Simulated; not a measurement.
CsNa₆ and its competing phases

The calculation used an electronic-structure code, DFT PBE, scalar-relativistic, plane waves, PAW. Settings: cutoff 420 eV, Γ-centred meshes spaced at most about 0.3 Å⁻¹, and about 0.25 Å⁻¹ or finer for metals (2π included), Gaussian smearing. No spin polarisation.

Energies over the elements count from the elements' standard structures at the same level, with no fitted energy shifts.

All energies are static (0 K, no zero-point motion).

The competitors are the elements and 1 reference phase of this chemical system (from databases or known types: CsNa3), relaxed at the same level; other known phases may be missing.

The candidate was reached from: LaB6 type (Pm-3m).

```
CELL_PARAMETERS angstrom
7.97727 0.00000 0.00000
0.00000 7.97727 0.00000
0.00000 0.00000 7.97727
ATOMIC_POSITIONS crystal
Cs 0.00000 0.00000 0.00000
Na 0.80418 0.50000 0.50000
Na 0.19582 0.50000 0.50000
Na 0.50000 0.50000 0.80418
Na 0.50000 0.50000 0.19582
Na 0.50000 0.19582 0.50000
Na 0.50000 0.80418 0.50000
```

Question: Is it stable, and against what?

Answer: Not stable. Its formation energy is 0.234 eV/atom. The lowest competing mixture at this composition is this:

```json
{"phase": "Cs", "space group": "-", "source": "element", "share of atoms": "0.1429", "ΔE_f (eV/atom)": "-0.0025"}
{"phase": "Na", "space group": "-", "source": "element", "share of atoms": "0.8571", "ΔE_f (eV/atom)": "-0.0014"}
```

The lowest database cells of Cs (-0.0025) and Na (-0.0014) lie slightly below the reference, hence the non-zero entries.

The mixture lies at -0.002 eV/atom, and the candidate lies 0.24 eV/atom above it. The candidate matches no cell in the subsets of the Crystallography Open Database and the Materials Project at hand. The margin is far too high for a likely synthesis.
